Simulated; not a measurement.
**Is this Al3C2 stable against decomposition?**

These are results of an electronic-structure code, DFT PBE, scalar-relativistic, plane waves, PAW, not measurements. All cells share a 420 eV cutoff and Γ-centred k meshes spaced at most about 0.3 Å⁻¹ (about 0.25 or finer for metals, 2π included). No spin polarisation.

Energies over the elements count from the elements' standard structures at the same level, with no fitted energy shifts.

These are static total energies at zero pressure. No dispersion correction is applied, so the spacing and binding between layers, chains or molecules are poorly described (Al3C2 R-3m). In Al3C2 R-3m an odd number of electrons in the primitive cell allows no gap without spin; a larger cell or a magnetic state could open one. The reference form of C is held partly by dispersion forces, which this level lacks.

The competitors are the elements and 1 reference phase of this chemical system (from databases or known types: Al4C3), relaxed at the same level; other known phases may be missing.

The candidate was reached from: Bi2Se3 type (R-3m).

```cif
data_structure
_symmetry_space_group_name_H-M 'R-3m:H'
_symmetry_Int_Tables_number 166
_cell_length_a 3.1381
_cell_length_b 3.1381
_cell_length_c 20.2180
_cell_angle_alpha 90.000
_cell_angle_beta 90.000
_cell_angle_gamma 120.000
_cell_volume 172.42
loop_
_atom_site_label
_atom_site_type_symbol
_atom_site_symmetry_multiplicity
_atom_site_Wyckoff_symbol
_atom_site_fract_x
_atom_site_fract_y
_atom_site_fract_z
_atom_site_occupancy
Al1 Al 3 a 0.00000 0.00000 0.00000 1
Al2 Al 6 c 0.33333 0.66667 0.89497 1
C1 C 6 c 0.66667 0.33333 0.72873 1
```

**Question.** Into what would it decompose?

**Answer.** Its formation energy is 0.157 eV/atom. The lowest competing mixture at this composition is this:

```
phase     space group   source  share of atoms  ΔE_f (eV/atom)
   Al               -  element          0.0667           0.000
Al4C3  R-3m (No. 166)      COD          0.9333          -0.089
```

The mixture lies at -0.083 eV/atom, and the candidate lies 0.24 eV/atom above it. The candidate matches no cell in the subsets of the Crystallography Open Database and the Materials Project at hand. A phase this far over the hull is unlikely to be made. It has the anti-tetradymite type.
